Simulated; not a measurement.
ZnCu$_{2}$GeS$_{4}$:
```
CELL_PARAMETERS angstrom
     -2.65330     2.65330     5.26372
      2.65330    -2.65330     5.26372
      2.65330     2.65330    -5.26372
ATOMIC_POSITIONS crystal
  Cu 0.00000 0.00000 0.00000
  Cu 0.75000 0.25000 0.50000
  Zn 0.25000 0.75000 0.50000
  Ge 0.50000 0.50000 0.00000
  S  0.62704 0.61940 0.49226
  S  0.12714 0.13479 0.50774
  S  0.38060 0.87286 0.00764
  S  0.86521 0.37296 0.99236
```

DFT-r²SCAN with PAW potentials gives a gap of 1.02 eV without spin–orbit coupling, maximum at Γ, minimum at Γ.

Task: What happens when spin–orbit coupling is switched on?

Result: The gap shrinks by 0.01 eV, to 1.01 eV; maximum at Γ, minimum at Γ.

Task: Give the electron effective mass with spin–orbit coupling.

Result: 0.18 mₑ (isotropic).

Task: Give the hole effective mass with spin–orbit coupling.

Result: 0.23, 0.86, 0.86 mₑ (principal values).

Space group I-4. Symmetry was held in the r²SCAN relaxation. The run is not spin-polarised.

Potentials: the later of the program's two PAW sets.
